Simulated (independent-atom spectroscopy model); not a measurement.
Simulated survey. Each area is atoms × Dirac-Hartree-Slater cross section × dipole angular factor (unpolarised light) × TPP-2M mean free path, with flat transmission and tabulated elemental binding energies, so there are no chemical shifts. The TPP-2M gap parameter is set to 0, which shortens the paths if the solid is an insulator. Listed are full shells bound by more than 14 eV, with kinetic energy above 150 eV and area above 1 % of the strongest (a doublet is listed only if both partners pass the cuts on binding and kinetic energy, and then whole if its stronger partner passes 1 %); Auger lines and the 2s levels of N, O and F are left out, and shallow levels are bands in real solids. Conditions: photon energy 1253.6 eV, 54.7° between source and analyser; density 5.146 g/cm³.

Q: Which composition gives this spectrum?

```
binding energy (eV)  relative intensity
               16.8                 3.2
               19.3                 1.6
               34.3                 1.6
               49.3                 6.0
               50.9                 8.8
               55.7                 4.5
               87.1                 4.0
               88.6                 8.6
              102.5                28.2
              105.3                19.4
              196.0                17.8
              205.8                 8.4
              274.7                 6.8
              335.2                63.6
              340.5                43.6
              532.3                36.4
              559.9                17.4
              671.6                11.2
              836.0               100.0
              853.0                66.8
```

In this model the signal per atom, relative to the largest, is 1.00 for the peak at 836.0, 0.0428 for the peak at 88.6, 0.636 for the peak at 335.2.

A. La₂Mg₂Pd₃
B. LaMgPd
C. La₂Mg₂Pd
D. LaMg₂Pd

A: D. Assignments: 16.8 La 5p3/2, 19.3 La 5p1/2, 34.3 La 5s, 49.3 Mg 2p, 50.9 Pd 4p3/2, 55.7 Pd 4p1/2, 87.1 Pd 4s, 88.6 Mg 2s, 102.5 La 4d5/2, 105.3 La 4d3/2, 196.0 La 4p3/2, 205.8 La 4p1/2, 274.7 La 4s, 335.2 Pd 3d5/2, 340.5 Pd 3d3/2, 532.3 Pd 3p3/2, 559.9 Pd 3p1/2, 671.6 Pd 3s, 836.0 La 3d5/2, 853.0 La 3d3/2. Intensity over signal per atom gives La 100.0/1.00 ≈ 100, Mg 8.6/0.0428 ≈ 200, Pd 63.6/0.636 ≈ 100, in the ratio 1 : 2 : 1.
